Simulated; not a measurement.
The relaxed structure here is a generated cell of Sr: the first start was made by placing the elements on the sites of a structure type, and the end was not matched to a known phase here, so it may be hypothetical. Known forms of Sr include space group No. 225.

The end point of a relaxation of Sr. Method: r2SCAN (plane waves to 500 eV, PAW, scalar-relativistic).

```cif
data_Sr4
_chemical_formula_sum 'Sr4'
_space_group_name_H-M_alt 'P 1'
_space_group_IT_number 1
_cell_length_a 4.30372
_cell_length_b 4.30372
_cell_length_c 14.19309
_cell_angle_alpha 90.000
_cell_angle_beta 90.000
_cell_angle_gamma 120.000
loop_
_space_group_symop_operation_xyz
  'x, y, z'
loop_
_atom_site_label
_atom_site_type_symbol
_atom_site_fract_x
_atom_site_fract_y
_atom_site_fract_z
_atom_site_occupancy
Sr1 Sr 0.00000 0.00000 0.00000 1
Sr2 Sr 0.00000 0.00000 0.50000 1
Sr3 Sr 0.33333 0.66667 0.25000 1
Sr4 Sr 0.66667 0.33333 0.75000 1
```

### Question
Determine the symmetry and give the standard cell with its independent sites.

### Answer
Space group P6₃/mmc (No. 194); a = 4.304 Å, b = 4.304 Å, c = 14.193 Å, α = 90.00°, β = 90.00°, γ = 120.00°

```csv
atom,site,symmetry,x,y,z
Sr,2a,-3m.,0.0000,0.0000,0.0000
Sr,2c,-6m2,0.3333,0.6667,0.2500
```

This is the AFLOW prototype A_hP4_194_ac (A3', as in La).

| Property | Result |
|---|---|
| Volume per atom | 56.92 Å³ |
| Band gap | no gap (metallic) |
| Density of states at the Fermi level | about 1.4 states/eV/atom (0.05 eV Fermi–Dirac broadening, 13×13×4 k-mesh) |

The run was done without spin polarisation.

The run could not lose the symmetry of its start: the end is stationary, and may be a saddle point rather than a minimum.

All atoms sit on sites fixed by symmetry, so only the cell could relax.
